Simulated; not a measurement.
## Data sheet: BaN (DFT)

BaN:
```cif
data_BaN
_chemical_formula_sum 'Ba1 N1'
_space_group_name_H-M_alt 'P 1'
_space_group_IT_number 1
_cell_length_a 4.20856
_cell_length_b 4.20856
_cell_length_c 4.20856
_cell_angle_alpha 60.000
_cell_angle_beta 60.000
_cell_angle_gamma 60.000
loop_
_space_group_symop_operation_xyz
  'x, y, z'
loop_
_atom_site_label
_atom_site_type_symbol
_atom_site_fract_x
_atom_site_fract_y
_atom_site_fract_z
_atom_site_occupancy
Ba1 Ba 0.00000 0.00000 0.00000 1
N1 N 0.75000 0.75000 0.75000 1
```

Space group F-43m (No. 216), zinc blende; conventional cell a = 5.9518 Å, b = 5.9518 Å, c = 5.9518 Å, α = 90.00°, β = 90.00°, γ = 90.00°.

Method: the unnamed program at the PBEsol level (PAW). Structure relaxed to zero pressure with the same functional. Other levels are named where they apply.

### Cell and energy

```json
{
  "volume_per_atom": "26.35 Å³",
  "density": "4.77 g/cm³",
  "Formation energy from the elements (no fitted shifts)": "150 meV/atom"
}
```

### Electronic structure

```json
{
  "electronic_character": "metallic (no gap)",
  "Density of states at the Fermi level": "1.8 states/eV per atom (mean over ±0.08 eV)",
  "Gap with spin–orbit coupling": "none (metallic)"
}
```

### Mechanics

```json
{
  "Bulk modulus (Birch–Murnaghan fit)": "44.2 GPa",
  "Pressure derivative B′": "3.8",
  "Elastic constants (relaxed ions, GPa)": "C11 = 45.6, C12 = 42.2, C44 = 9.4",
  "mechanical_stability": "stable (all eigenvalues of C positive)",
  "hill_bulk_and_shear_moduli": "43.3 and 4.8 GPa",
  "Young's modulus": "13.9 GPa",
  "Poisson's ratio": "0.45",
  "debye_temperature_from_the_elastic_constants": "114 K"
}
```

### Phonons

```json
{
 "highest_zone_centre_frequency": "237 cm^-1",
 "zone_centre_stability": "no imaginary mode at Γ"
}
```

The start of the workflow was typed in or built on a structure type; neither database checked (COD, Materials Project) lists it. Its standing as an ambient phase is unchecked. The cell was relaxed with PBEsol under the symmetry of its start. Its formation energy is positive at this level, so the cell may be metastable or incomplete. With an odd number of electrons in the cell and no spin polarisation, the count alone makes it a metal. As this level gives no gap, shear constants depend on the k-mesh and smearing (Fermi–Dirac, 0.1 eV here). As this level gives no gap, phonon frequencies hold no LO–TO term and depend on the k-mesh and smearing (Fermi–Dirac, 0.1 eV here). The references are the lowest solids computed at this level, not always the standard phases (solids in place of the gases). Scalar-relativistic: spin–orbit coupling is off unless named, which matters more the heavier the elements.

Potentials: the earlier of the program's two PAW sets. The files were generated under PBE; for other functionals the program regenerates the frozen cores, and for LDA and PBEsol the local potential too.
